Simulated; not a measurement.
FeCo (CsCl type)

```xyz
2
Lattice="2.8387 0.0000 0.0000 0.0000 2.8387 0.0000 0.0000 0.0000 2.8387" Properties=species:S:1:pos:R:3 pbc="T T T"
Fe     0.0000     0.0000     0.0000
Co     1.4193     1.4193     1.4193
```

This relaxed cell (volume V₀) is scaled evenly in all directions, its shape held. Symmetry pins the atoms to their sites.

Calculation: r2SCAN (plane waves to 500 eV, PAW, scalar-relativistic). k mesh 16×16×16 (Γ-centred), Fermi-Dirac smearing 0.05 eV. Energies are smeared free energies. Compression counts positive. FeCo was relaxed with its symmetry unable to fall. Relaxed FeCo ends ferromagnetic. The magnetic order is the one the run started from; other orders were not tried. ΔE is measured from the relaxed starting cell.

```tsv
a (Å)	ΔE (kJ/mol of atoms)	P (GPa)	moment (μB/cell)
2.7407	8.2	26.3	4.67
2.7575	5.5	20.9	4.70
2.7741	3.4	15.9	4.73
2.7906	1.9	11.4	4.76
2.8068	0.8	7.3	4.78
2.8228	0.2	3.5	4.81
2.8387	0.0	0.0	4.83
2.8544	0.2	-3.2	4.85
2.8699	0.7	-6.1	4.86
2.8852	1.6	-8.8	4.87
2.9004	2.7	-11.2	4.89
2.9154	4.2	-13.5	4.90
2.9303	5.8	-15.5	4.91
```

Derived quantities:

```yaml
pressure_at_the_smallest_volume: 26.3 GPa
energy_cost_of_the_largest_compression: 85 meV/atom
energy_cost_of_the_largest_expansion: 60 meV/atom
Bulk modulus B₀ (third-order Birch-Murnaghan fit): 199 GPa
Pressure derivative B₀′ (fit): 4.3
equilibrium_volume_of_the_fit: 11.44 Å³/atom
Pressure for 5 % compression (fit): 11.4 GPa
```

(A scan under strain: stresses follow from slopes of the energy per volume, elastic moduli from its curvatures.)
